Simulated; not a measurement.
With DFT-PBE with PAW potentials, NbO₂ in the tetragonal phase (I4_1/a; Nb on 16f, O on 16f, O on 16f) relaxes to a = 9.721 Å, c = 6.043 Å. Against the elements it lies at -2.52 eV/atom, with no fitted shifts.

It is gapped at this level: 0.25 eV (indirect). The valence maximum lies at N and the conduction minimum at Γ.

The first step of the workflow began from a Materials Project structure, measured or hypothetical; the Crystallography Open Database files this formula in space group No. 88, but the cells were not matched. Whether it is the stable phase at ambient conditions was not checked. The cell was relaxed with PBE under the symmetry of its start; whether a distortion lowers the energy is not shown. The run is not spin-polarised. The references are the lowest solids computed at this level, not always the standard phases (solids in place of the gases). Scalar-relativistic: spin–orbit coupling is off unless named, which matters more the heavier the elements.

Potentials: the later of the program's two PAW sets.
